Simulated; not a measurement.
Here is the system:

Ga (space group P2_1/m)

```yaml
crystal:
  lattice:
    - [2.77331, 0.00000, 0.00000]
    - [0.00000, 3.28277, 0.00000]
    - [-1.37949, 0.00000, 3.94195]
  atoms:
    - { symbol: Ga, position: [0.86447, 0.25000, 0.23062] }
    - { symbol: Ga, position: [0.13553, 0.75000, 0.76938] }
```

E(V) scan at fixed shape, V₀ the volume above. The atoms relax within the cell's symmetry.

All values below come from PBEsol (plane waves to 420 eV, PAW, scalar-relativistic). k mesh 18×14×12 (Γ-centred), Fermi-Dirac smearing 0.05 eV. Energies are smeared free energies. Stress and pressure are positive under compression. With the shape held, the modulus is that of even scaling; a crystal free to change shape is softer. Ga was relaxed with its symmetry unable to fall. This structure of Ga comes from the Materials Project and wasn't matched to a measured cell, so whether it has been observed is unchecked. The zero of ΔE is the relaxed starting cell.

The scan covers V/V₀ from 0.840 to 1.160 in 9 points.

Task: What is the fitted pressure derivative B₀′?

Result: 5.1.

Task: What bulk modulus at fixed cell shape B₀ follows from a third-order Birch-Murnaghan fit?

Result: 60.9 GPa.

(A scan under strain: stresses follow from slopes of the energy per volume, elastic moduli from its curvatures.)
